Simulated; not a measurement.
BaF₂:
Space group Fm-3m (No. 225); a = 6.137 Å, b = 6.137 Å, c = 6.137 Å, α = 90.00°, β = 90.00°, γ = 90.00°

| atom | site | symmetry | x | y | z |
|---|---|---|---|---|---|
| Ba | 4a | m-3m | 0.0000 | 0.0000 | 0.0000 |
| F | 8c | -43m | 0.2500 | 0.2500 | 0.2500 |
(The calculation used a cell of 3 atoms; values per cell refer to that cell.)

Relaxed with PBEsol. The unnamed program at the PBEsol level (PAW) gives a gap of 6.82 eV.

Task: What gap does HSE06 give on the same cell (PAW)?

Result: 8.89 eV, 2.07 eV more. The hybrid was solved on a coarser mesh and at special points; the gap given is the minimum over both.

```csv
k,v1 PBEsol,c1 PBEsol,v1 HSE06,c1 HSE06
Γ,-0.12,6.82,-0.13,8.89
X,-0.21,7.29,[?],[?]
L,-0.18,9.26,[?],[?]
W,-0.26,7.55,[?],[?]
K,-0.20,7.55,[?],[?]
```

Task: Top valence (v1) and lowest conduction level (c1) in eV from each method's valence maximum (which need not be a listed point): supply the withheld HSE06 values.

Result: 
- K, v1 HSE06: -0.22
- K, c1 HSE06: 9.56
- X, v1 HSE06: -0.25
- X, c1 HSE06: 9.28
- W, v1 HSE06: -0.31
- W, c1 HSE06: 9.57
- L, v1 HSE06: -0.18
- L, c1 HSE06: 11.47

Cost on shared cores: the PBEsol run (SCF on a 8×8×8 mesh, then bands and DOS) very roughly 8 core-seconds, the HSE06 run (SCF on 6×6×6, then a few points) around 80 core-seconds (rough); the tasks are unlike.

The cell was relaxed with PBEsol under the symmetry of its start. Spin–orbit coupling is left out wherever it is not named.

Potentials: the earlier of the program's two PAW sets. The files were generated under PBE; for other functionals the program regenerates the frozen cores, and for LDA and PBEsol the local potential too.
